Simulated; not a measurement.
MgSe (wurtzite), relaxed with PBE (plane waves, PAW): a = 4.2570 Å, b = 4.2570 Å, c = 6.8649 Å, α = 90.00°, β = 90.00°, γ = 120.00°.

| Item | Result |
|---|---|
| gap (eV) | 2.56 |
| ΔH_f (eV/atom) | -1.26 |

### Question
The same phase is relaxed and computed with PBEsol in the same code. What are the cell and these values now?

### Answer
a = 4.220 Å, b = 4.220 Å, c = 6.783 Å, α = 90.00°, β = 90.00°, γ = 120.00°.

* **gap (eV)**: 2.52
* **ΔH_f (eV/atom)**: -1.22

Standing as an ambient phase not checked: MgSe, wurtzite. All cells were relaxed under the symmetry of their starts (and spin orders); stability against distortions was not tested throughout. Scalar-relativistic: spin–orbit coupling is off unless named, which matters more the heavier the elements.

Potentials: the later of the program's two PAW sets.

The program is a plane-wave DFT code.

Formation energies count from the lowest solids of the elements computed at the same level, not from gases.
